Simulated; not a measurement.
Relaxed-ion elastic tensor of B in space group I4_132 (No. 214; B on 8a) in GPa (Voigt order), PBEsol in a plane-wave PAW code; density 1.44 g/cm³, 12.43 Å³ per atom.

```json
[
 {"": "1", "1": "141", "2": "94.1", "3": "94.1", "4": "0.0", "5": "0.0", "6": "0.0"},
 {"": "2", "1": "94.1", "2": "141", "3": "94.1", "4": "0.0", "5": "0.0", "6": "0.0"},
 {"": "3", "1": "94.1", "2": "94.1", "3": "141", "4": "0.0", "5": "0.0", "6": "0.0"},
 {"": "4", "1": "0.0", "2": "0.0", "3": "0.0", "4": "22.9", "5": "0.0", "6": "0.0"},
 {"": "5", "1": "0.0", "2": "0.0", "3": "0.0", "4": "0.0", "5": "22.9", "6": "0.0"},
 {"": "6", "1": "0.0", "2": "0.0", "3": "0.0", "4": "0.0", "5": "0.0", "6": "22.9"}
]
```

**Question.** Is the crystal mechanically stable?

**Answer.** Yes: the smallest eigenvalue of C is 22.9 GPa.

**Question.** Work out the Voigt, Reuss and Hill averages.

**Answer.** K_V = 110, K_R = 110, K_H = 110; G_V = 23.2, G_R = 23.2, G_H = 23.2 GPa.

**Question.** Give Young's modulus, Poisson's ratio, Pugh's ratio and the universal anisotropy index.

**Answer.** E = 9KG/(3K + G) = 65.1 GPa; ν = 0.40; K/G = 4.73 (ductile by the Pugh limit of 1.75); A_U = 5G_V/G_R + K_V/K_R − 6 = 0.00.

**Question.** Estimate the sound speeds and the Debye temperature.

**Answer.** v_l = √((K + 4G/3)/ρ) = 9870 m/s, v_t = √(G/ρ) = 4010 m/s, mean 4540 m/s; Θ = (h/k)(3n/4πV)^(1/3) v_m = 584 K.

**Question.** Give the Zener ratio and Young's modulus along [100], [110] and [111].

**Answer.** A = 2C44/(C11 − C12) = 0.97; 1/E = S11 − 2(S11 − S12 − S44/2)Γ with Γ = 0, 1/4, 1/3 gives 66.3, 64.8, 64.4 GPa.

The start of the workflow was typed in or built on a structure type; neither database checked (COD, Materials Project) lists it. It is not the phase usual at ambient conditions (space group No. 166). The PBEsol relaxation kept the symmetry of its start; phonons on a q-mesh show weakly imaginary modes.

Potentials: the earlier of the program's two PAW sets. The files were generated under PBE; for other functionals the program regenerates the frozen cores, and for LDA and PBEsol the local potential too.
